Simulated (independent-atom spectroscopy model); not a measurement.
Model calculation of the angle-resolved photoelectron peak ratio of a uniform film on a substrate, with effective attenuation lengths from TPP-2M inelastic mean free paths (nominal band gaps) corrected for elastic scattering by the single-scattering albedo, Dirac-Hartree-Slater cross sections, magic-angle geometry in the dipole approximation. Angles are from the surface normal. Film Ta (15.52 g/cm³) on GaAs (5.32 g/cm³), photon energy 5414.7 eV, peaks Ta 3d5/2 (film) and As 2p3/2 (substrate).

Attenuation lengths: 3.85 nm for the film peak in the film, 4.24 nm for the substrate peak in the film and 6.23 nm in the substrate.

Task: The model is R = R∞·[1 − exp(−d/(L_f cos θ))]/exp(−d/(L_s cos θ)), with L_f and L_s the lengths of the film and substrate peaks in the film, and R∞ = 4.497 the ratio of the two bulk signals. How thick is the film?

| emission angle (°) | film/substrate ratio |
| --- | --- |
| 0 | 1.02 |
| 10 | 1.04 |
| 20 | 1.09 |
| 30 | 1.19 |
| 40 | 1.37 |
| 45 | 1.49 |
| 50 | 1.67 |
| 55 | 1.90 |

Result: d = 0.80 nm. At normal emission 1 − exp(−d/L_f) = 0.188 and exp(−d/L_s) = 0.828, which gives R ≈ 1.02.
